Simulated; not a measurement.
Computed with DFT PBE, scalar-relativistic, plane waves, PAW, and for the lanthanide a 4f-in-core norm-conserving potential. Settings: cutoff 690 eV, Γ-centred meshes spaced at most about 0.3 Å⁻¹, and about 0.25 Å⁻¹ or finer for metals (2π included), Gaussian smearing. No spin polarisation.

Temperature and zero-point effects are left out.

Two relaxed structures of SmO₃:

A. Space group P1 (No. 1), triclinic, a = 4.014 Å, b = 4.492 Å, c = 6.706 Å, α = 74.7°, β = 89.7°, γ = 67.2°. Around Sm on its first site lie 6 O at 2.24–2.42 Å, 4 O at 2.60–2.84 Å and 2 O at 3.03–3.07 Å; Sm on its second site has 2 O at 2.26–2.28 Å, 3 O at 2.43–2.47 Å, 2 O at 2.65–2.66 Å and 1 O at 2.85 Å; around O on its first site lie 1 O at 1.44 Å, 1 O at 2.42 Å, 2 Sm at 2.60–2.61 Å, 1 O at 2.73 Å, 2 Sm at 2.84–2.85 Å and 1 O at 2.88 Å; O on its second site has 1 O at 1.49 Å and 3 Sm at 2.42–2.47 Å; O on its third site has 3 Sm at 2.24–2.28 Å; 3 more sites not described.

B. Space group Pm-3m (No. 221), cubic, a = 3.548 Å. Sm has 12 O at 2.51 Å; around O lie 4 Sm at 2.51 Å and 8 O at 2.51 Å.

Question: Which is lower in energy, and by how much?

Answer: A is lower, by 0.59 eV/atom. A has space group P1 (No. 1), 13.4 Å³/atom and a gap of 2.10 eV on its mesh; B has space group Pm-3m (No. 221), 11.2 Å³/atom and no gap. Counting O atoms around Sm (those within 1.25 times the shortest such distance or 1.15 times the sum of covalent radii, 1.27 where that leaves under three; a slash parts the counts of unlike sites), A has Sm 8/12 and B has Sm 12. A holds O–O units of three or more atoms (shortest 1.44 Å); in B the shortest O–O distance is 2.51 Å. The lower one is the more open, so pressure narrows the difference. Origin: A, invented, then shaken at random and relaxed again; B, invented.

Kohn–Sham gaps at this level usually fall short of measured ones. In Pm-3m an odd number of valence electrons (the lanthanide is held trivalent, its 4f shell in the core) allows no gap without spin; another valence of the lanthanide, a larger cell or a magnetic state could open one. Cells relaxed within their symmetry can be saddle points.

The lanthanide is trivalent by construction, without f bands, f moments or other valences.
